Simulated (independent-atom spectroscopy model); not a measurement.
**X-ray reflectivity of TaN / SiC**

Simulated: specular X-ray reflectivity by Parratt recursion with Névot-Croce roughness and Henke factors; no beam divergence or background; θ is the grazing angle of incidence, not 2θ. Photon energy 17479.3 eV; layers from the top.

```csv
layer,density (g/cm³),thickness (nm),roughness of its top (nm)
TaN,13.7,15.3,0.19
SiC,3.21,substrate,0.7
```

| θ (°) | log₁₀ R |
| --- | --- |
| 0.08 | -0.03 |
| 0.11 | -0.04 |
| 0.14 | -0.06 |
| 0.17 | -0.09 |
| 0.2 | -0.14 |
| 0.23 | -0.38 |
| 0.26 | -1.37 |
| 0.29 | -1.07 |
| 0.32 | -1.45 |
| 0.35 | -2.27 |
| 0.38 | -1.79 |
| 0.41 | -1.86 |
| 0.44 | -2.44 |
| 0.47 | -2.68 |
| 0.5 | -2.33 |
| 0.53 | -2.44 |
| 0.56 | -2.93 |
| 0.59 | -3.09 |
| 0.62 | -2.82 |
| 0.65 | -2.88 |
| 0.68 | -3.24 |
| 0.71 | -3.43 |
| 0.74 | -3.25 |
| 0.77 | -3.25 |
| 0.8 | -3.49 |
| 0.83 | -3.69 |
| 0.86 | -3.62 |
| 0.89 | -3.59 |
| 0.92 | -3.73 |
| 0.95 | -3.91 |
| 0.98 | -3.92 |
| 1.01 | -3.90 |
| 1.04 | -3.98 |
| 1.07 | -4.11 |
| 1.1 | -4.17 |
| 1.13 | -4.17 |
| 1.16 | -4.22 |
| 1.19 | -4.31 |
| 1.22 | -4.38 |
| 1.25 | -4.41 |
| 1.28 | -4.45 |
| 1.31 | -4.51 |
| 1.34 | -4.58 |
| 1.37 | -4.62 |
| 1.4 | -4.66 |
| 1.43 | -4.71 |
| 1.46 | -4.77 |
| 1.49 | -4.82 |
| 1.52 | -4.87 |
| 1.55 | -4.91 |

The reflectivity stays below one half from 0.23° on. Away from its ends the grid shows 7 minima deeper than 0.02 in log₁₀ R, and log₁₀ R is -4.9 at 1.55°.
